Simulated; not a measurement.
Input:

MgO:
```
CELL_PARAMETERS angstrom
      0.00000     2.12698     2.12698
      2.12698     0.00000     2.12698
      2.12698     2.12698     0.00000
ATOMIC_POSITIONS crystal
  Mg 0.50000 0.50000 0.50000
  O  0.00000 0.00000 0.00000
```

This is the PBE-relaxed structure.

Problem. All from the unnamed program at the PBE level (PAW), unless another level is named. Predict the electronic dielectric constant ε∞ (DFPT).

Solution. 3.24.

Problem. Next, the Bader charges?

Solution. Mg +1.72, O -1.72 e.

Problem. Next, the Born charges (a third of the trace)?

Solution. Mg +2.00, O -2.00 e.

Problem. Predict the static dielectric constant ε0 (ions relaxed, cell fixed).

Solution. 11.2.

Space group Fm-3m (rock salt). Phonons on a q-mesh show no instability.

Potentials: the later of the program's two PAW sets.
